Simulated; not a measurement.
BN:
```
CELL_PARAMETERS angstrom
      2.48831     0.00000     0.00000
     -1.24416     2.15494     0.00000
      0.00000     0.00000     6.49510
ATOMIC_POSITIONS crystal
  B  0.66667 0.33333 0.25000
  N  0.33333 0.66667 0.25000
  B  0.33333 0.66667 0.75000
  N  0.66667 0.33333 0.75000
```

x, y and z are the axes in which the lattice vectors are written.

Q: Give the high-frequency dielectric tensor and the Born effective charge tensors of the independent atoms from DFPT, plane-wave PAW LDA.

A: 
ε∞:
```
4.89  0.00  0.00
0.00  4.89  0.00
0.00  0.00  2.85
```
Z* of atom 1 (B), rows: field, columns: displacement, in e:
```
2.71  0.00  0.00
0.00  2.71  0.00
0.00  0.00  0.80
```
Z* of atom 2 (N), rows: field, columns: displacement, in e:
```
-2.71   0.00   0.00
 0.00  -2.71   0.00
 0.00   0.00  -0.80
```

Space group P6_3/mmc. The cell was relaxed with LDA under the symmetry of its start; phonons on a q-mesh show no instability. A crystal of weakly bound layers computed without a dispersion correction: the cell and the soft elastic constants depend strongly on that.

Potentials: the earlier of the program's two PAW sets. The files were generated under PBE; for other functionals the program regenerates the frozen cores, and for LDA and PBEsol the local potential too.
